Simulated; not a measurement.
## ScTaN₂ under compression: one row to predict

The cell was found from a structure generator's guess, not taken from experiment.

Level of theory: DFT PBE, scalar-relativistic, plane waves, PAW. Cutoff 420 eV, Γ-centred 12×12×12 mesh (4-atom cell), Gaussian smearing of 0.10 eV, no spin polarisation.

```cif
data_structure
_symmetry_space_group_name_H-M 'R-3m:H'
_symmetry_Int_Tables_number 166
_cell_length_a 3.1267
_cell_length_b 3.1267
_cell_length_c 15.5165
_cell_angle_alpha 90.000
_cell_angle_beta 90.000
_cell_angle_gamma 120.000
_cell_volume 131.37
loop_
_atom_site_label
_atom_site_type_symbol
_atom_site_symmetry_multiplicity
_atom_site_Wyckoff_symbol
_atom_site_fract_x
_atom_site_fract_y
_atom_site_fract_z
_atom_site_occupancy
Sc1 Sc 3 b 0.66667 0.33333 0.83333 1
Ta1 Ta 3 a 0.00000 0.00000 0.00000 1
N1 N 6 c 0.33333 0.66667 0.91855 1
```

The cell was set to several volumes, with shape and atoms relaxed at each where symmetry leaves them free. Pressure is positive in compression, and energies count from the lowest row. No row has a gap on its mesh.

| row | V (Å³/atom) | P (GPa) | ΔE (meV/atom) |
| --- | --- | --- | --- |
| 1 | 9.634 | 44.07 | 161.4 |
| 2 | 9.962 | 30.26 | 85.6 |
| 3 | 10.291 | ? | ? |
| 4 | 10.619 | 8.53 | 8.5 |
| 5 | 10.948 | 0.03 | 0.0 |
| 6 | 11.276 | -7.23 | 7.6 |
| 7 | 11.604 | -13.39 | 28.9 |
| 8 | 12.042 | -20.19 | 75.2 |

**Question.** Find B = −V·ΔP/ΔV from rows 4 and 6 and from rows 1 and 2, and from the two its slope B′ and its value B0 at zero pressure.

**Answer.** Rows 4 and 6 give −(10.619 + 11.276)/2 × (-7.23 − (8.53))/(11.276 − 10.619) = 262.6 GPa at a mean pressure of 0.65 GPa. Rows 1 and 2 give −(9.634 + 9.962)/2 × (30.26 − (44.07))/(9.962 − 9.634) = 412.5 GPa at a mean pressure of 37.16 GPa. So B′ = (412.5 − 262.6)/(37.16 − (0.65)) = 4.11 and B0 = 262.6 − 4.11 × (0.65) = 259.9 GPa. A third-order Birch–Murnaghan fit to all the energies gives B0 = 261.0 GPa and B′ = 4.3.

**Question.** Estimate the pressure and energy of row 3.

**Answer.** From row 5, V0 = 10.948 × (1 + (0.03)/259.9) = 10.949 Å³/atom. Murnaghan's form P = (B0/B′)·[(V0/V)^B′ − 1] gives (259.9/4.11) × [(10.949/10.291)^4.11 − 1] = 18.35 GPa; the computed pressure is 18.52 GPa, so the estimate is off by -0.17 GPa. The work of compression from row 4, with the mean of the two pressures, gives ΔE = 8.5 + (18.35 + 8.53)/2 × (10.619 − 10.291)/160.2 × 1000 = 36.0 meV/atom (1 eV/Å³ = 160.2 GPa); the computed value is 35.9 meV/atom.

These runs have no spin–orbit coupling, which can matter for Ta. All volumes keep the k mesh of the relaxed cell. A later test with randomly moved atoms came back to the same energy, though modes that don't fit the test's cell weren't probed.

Wall times with 4 atoms in the input, where recorded: PBE cell relaxation (2 runs), 6.6 to 31 s each; PBE fixed-volume relaxation (7 runs), 34 to 42 s each. They ran on one thread of Arm Neoverse V2. Launch command: `dft run input.yaml --threads 1 --pin off --max-ram 2560MiB --backend cpu --events-out ev --progress --plain --runs-dir out`. The times give a sense of scale, and aren't a controlled comparison. The hosts were shared with other jobs. The program was a development build.
